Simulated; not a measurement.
Relaxed candidate structures of SrGeO3:

A. P-62m (No. 189), hP15; a = b = 6.9046 Å, c = 5.7202 Å, α = β = 90.00°, γ = 120.00°; Sr 3g (0.665, 0.665, 0.500); Ge 3f (0.272, 0.272, 0.000); O 3f (0.000, 0.248, 0.000); O 6i (0.363, 0.363, 0.281)

B. R-3c, hexagonal axes (No. 167), hR10, AFLOW prototype ABC3_hR10_167_a_b_e (as in paraelectric LiNbO3); a = b = 5.390 Å, c = 13.148 Å, α = β = 90.00°, γ = 120.00°; Sr 6a (0.000, 0.000, 0.250); Ge 6b (0.000, 0.000, 0.000); O 18e (0.475, 0.475, 0.250)

Put the candidates in order of energy per atom, lowest first, for PBEsol (plane waves to 420 eV, PAW, scalar-relativistic).

B (reference, the lowest of the structures calculated here), A (+0.056 eV/atom)

Give each candidate's band gap.

No candidate is metallic. A: 3.01 eV (no spin-orbit coupling); B: 0.80 eV (no spin-orbit coupling).

Each run could gain symmetry but not lose that of its start, so entries can be saddle points. From databases, or of a type measured for this composition: P-62m, hP15; the others are generated cells (placed on structure types, drawn at random, substituted or restacked) that were not matched to a known phase here. Static energies at zero pressure. No spin polarisation in the result.
